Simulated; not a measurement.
**ThPb2 (MoSi2-type structure)**

The computed numbers are results of PBEsol, scalar-relativistic (no spin polarisation) in a plane-wave PAW code at 420 eV, Γ-centred 12×12×12 mesh, 0.05 eV Gaussian smearing. The datasets are the program's generated set soft_2.

```yaml
crystal:
  lattice:
    - [-1.99377, 1.99377, 5.41954]
    - [1.99377, -1.99377, 5.41954]
    - [1.99377, 1.99377, -5.41954]
  atoms:
    - { symbol: Th, position: [0.00000, 0.00000, 0.00000] }
    - { symbol: Pb, position: [0.32018, 0.32018, 0.00000] }
    - { symbol: Pb, position: [0.67982, 0.67982, 0.00000] }
```

The structure was built from a prototype; whether the compound forms in it isn't claimed.

The cell is relaxed to zero pressure at this level.

Path: Γ–X–P–N–Γ–M–S | S0–Γ | X–R | G–M, with Γ = (0.000, 0.000, 0.000), X = (0.000, 0.000, 0.500), P = (0.250, 0.250, 0.250), N = (0.000, 0.500, 0.000), M = (0.500, 0.500, -0.500), S = (0.284, 0.716, -0.284), S0 = (-0.284, 0.284, 0.284), R = (-0.068, 0.068, 0.500), G = (0.500, 0.500, -0.068) in reciprocal vectors of the calculation's cell.

Levels between -6 and 6 eV from the Fermi level at the path's named points:
```tsv
point	below E_F (eV)	above E_F (eV)
Γ	-3.56 -0.96 -0.96 -0.80	1.22 1.45 1.45 1.60 1.85 1.85 1.88 2.29 3.64 3.84 5.41 5.41 5.75 5.75 5.77
X	-4.14 -3.19 -2.45 -1.00	0.55 1.08 1.51 1.53 2.10 2.11 2.13 2.39 2.67 3.47 4.26 5.60
P	-3.76 -3.76 -1.87 -0.49	0.06 0.06 1.52 1.52 2.08 2.13 2.15 2.15 2.35 5.51 5.51 5.60 5.75 5.95
N	-3.27 -2.23 -0.81	0.11 0.82 0.98 1.42 1.57 1.90 2.11 2.23 2.46 2.72 3.76 3.99 4.60 5.71 5.75
M	-0.85 -0.84 -0.24 -0.24	0.17 0.69 1.32 1.62 1.62 1.65 1.65 1.88 2.79 2.79 3.62 3.79
S and S0	-3.98 -1.60 -0.65 -0.01	0.94 1.16 1.23 1.42 1.88 2.11 2.25 2.49 3.12 3.58 4.38 4.45 4.88 5.52
R and G	-3.60 -3.11 -2.43 -0.93	0.43 0.67 1.48 1.49 2.08 2.12 2.13 2.20 3.03 3.12 4.85 4.92
```

Problem. By these bands, is it a metal or an insulator, and if it has a gap, where are the band edges on this path?

Solution. A metal: bands cross the Fermi level.

These numbers lack spin–orbit coupling.

The PBEsol single point behind this (3 atoms in its input) took 24 s of wall time on 4 threads (processor not recorded). The program was a development build.
